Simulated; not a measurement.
Si3Ni: balancing the decomposition

These are results of DFT PBE, scalar-relativistic, plane waves, PAW, not measurements. All cells share a 420 eV cutoff and Γ-centred k meshes spaced at most about 0.3 Å⁻¹ (about 0.25 or finer for metals, 2π included). Cells run with spin keep no moment; the others have no spin polarisation.

The zero of energy is the elements' standard structures at the same level; no fitted shifts are applied.

All energies are static (0 K, no zero-point motion). A magnetic state wasn't ruled out in cells without spin, among them Si3Ni Pm-3m.

A trial structure of Si3Ni (reached from: random cell; relaxed: space group Pm-3m (No. 221), a = 3.744 Å) has a formation energy of 0.243 eV/atom. At its composition the lowest mixture among the elements and 6 reference phases computed alike (known compounds that weren't computed, and may change it: Si12Ni31) consists of these:

```json
{"phase": "Si (solid)", "source": "element", "ΔE_f (eV/atom)": "-0.001"}
{"phase": "Si2Ni (Fm-3m)", "source": "Materials Project", "ΔE_f (eV/atom)": "-0.355"}
```

The lowest database cell of Si (-0.001) lies slightly below the reference, hence the non-zero entry.

Q: Write the balanced decomposition and find its energy per atom, per formula unit and per mole of formula units.

A: Balancing Si and Ni gives Si3Ni → Si + Si2Ni. The left side holds 4 atoms, and the products take 1/4 (Si) and 3/4 (Si2Ni) of them. The mixture therefore lies at 1/4 × (-0.001) + 3/4 × (-0.355) = -0.267 eV/atom. The reaction energy is -0.267 − (0.243) = -0.510 eV/atom. Times 4 atoms that is -2.040 eV per Si3Ni, and times 96.485 it is -197 kJ per mole of Si3Ni. Decomposition is downhill, so the trial structure is unstable against this mixture.
